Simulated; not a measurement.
According to plane-wave PAW PBE, NaCuSe in the tetragonal phase (P4/nmm; Se on 2c, Na on 2c, Cu on 2b) relaxes to a = 4.100 Å, c = 6.896 Å. Cu has 4 nearest neighbours from 2.56 Å (tetrahedral). Its formation energy from the elements is -0.59 eV/atom, with no fitted shifts.

Electronic character: no gap, with almost no states at the Fermi level (zero-gap or semimetallic).

The bulk modulus is 39.4 GPa.

The workflow started from an entry of the Crystallography Open Database (COD). Its standing as an ambient phase is unchecked. The cell was relaxed with PBE under the symmetry of its start; its stability against distortions is not shown here. No spin polarisation was allowed. The references are the lowest solids computed at this level, not always the standard phases. Scalar-relativistic: spin–orbit coupling is off unless named, which matters more the heavier the elements.

Potentials: the later of the program's two PAW sets.
